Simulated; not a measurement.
BN (wurtzite, P6_3mc) under volume change, PBE in a plane-wave PAW code, shape and atoms relaxed at each volume.

```json
[
 {"V (Å³/atom)": "5.429", "E − E(relaxed) (meV/atom)": "64.7", "P (GPa)": "41.57", "gap on the k-mesh (eV)": "5.01"},
 {"V (Å³/atom)": "5.608", "E − E(relaxed) (meV/atom)": "27.4", "P (GPa)": "25.70", "gap on the k-mesh (eV)": "5.09"},
 {"V (Å³/atom)": "5.787", "E − E(relaxed) (meV/atom)": "[?]", "P (GPa)": "[?]", "gap on the k-mesh (eV)": "[?]"},
 {"V (Å³/atom)": "5.966", "E − E(relaxed) (meV/atom)": "0.0", "P (GPa)": "0.00", "gap on the k-mesh (eV)": "5.22"},
 {"V (Å³/atom)": "6.145", "E − E(relaxed) (meV/atom)": "[?]", "P (GPa)": "[?]", "gap on the k-mesh (eV)": "[?]"},
 {"V (Å³/atom)": "6.324", "E − E(relaxed) (meV/atom)": "22.7", "P (GPa)": "-19.39", "gap on the k-mesh (eV)": "5.33"},
 {"V (Å³/atom)": "6.503", "E − E(relaxed) (meV/atom)": "48.8", "P (GPa)": "-27.21", "gap on the k-mesh (eV)": "5.38"}
]
```

Question: Fill in the missing entries.

Answer: 
- 6.145, E − E(relaxed) (meV/atom): 5.9
- 6.145, P (GPa): -10.37
- 6.145, gap on the k-mesh (eV): 5.28
- 5.787, E − E(relaxed) (meV/atom): 6.5
- 5.787, P (GPa): 11.94
- 5.787, gap on the k-mesh (eV): 5.16

Question: What does a third-order Birch–Murnaghan fit give for V₀, B₀ and B′?

Answer: V₀ = 5.97 Å³/atom, B₀ = 370 GPa, B′ = 3.7.

Question: How does the gap respond to pressure near equilibrium?

Answer: dE_g/d ln V ≈ 2.0 eV, so dE_g/dP = −(dE_g/d ln V)/B₀ ≈ -5.5 meV/GPa (for the gap sampled on this mesh).

The cell was relaxed with PBE under the symmetry of its start.

Potentials: the earlier of the program's two PAW sets.
